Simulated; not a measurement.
W2N3 as a free-standing sheet: computed properties

W2N3:
```yaml
crystal:
  lattice:
    - [2.88957, 0.00000, 0.00000]
    - [-1.44478, 2.50244, 0.00000]
    - [0.00000, 0.00000, 37.00000]
  atoms:
    - { symbol: N, position: [0.33333, 0.66667, 0.43062] }
    - { symbol: W, position: [0.00000, 0.00000, 0.46053] }
    - { symbol: N, position: [0.33333, 0.66667, 0.50000] }
    - { symbol: W, position: [0.00000, 0.00000, 0.53947] }
    - { symbol: N, position: [0.33333, 0.66667, 0.56938] }
```
The layer is periodic in x and y and isolated along z.

Method: DFT-r²SCAN+D4 with PAW potentials. Lattice and atoms are relaxed at this level; other levels are named.

### Structure

```
Quantity                                    Result
-------------------------------------  -----------
In-plane lattice                       a = 2.890 Å
Distance between the outermost nuclei       5.13 Å
```

### Electronic structure

```
Quantity                         Value
----------------------------  --------
Electronic character          metallic
Work function                  7.17 eV
Gap with spin–orbit coupling      none
```

### Charges

```
Quantity                            Result
-------------  ---------------------------
Bader charges  N -1.55 to -1.16, W +1.93 e
```

Space group P-6m2 (prismatic M2X3-type). The layer was typed in or built on a layer type; whether it exists free-standing was not checked. The r²SCAN+D4 relaxation kept the symmetry of its start; its stability against distortions is not shown here. The workflow began spin-polarised and lost its moments. Scalar-relativistic: spin–orbit coupling is off unless named, which matters more the heavier the elements.

Potentials: the later of the program's two PAW sets.
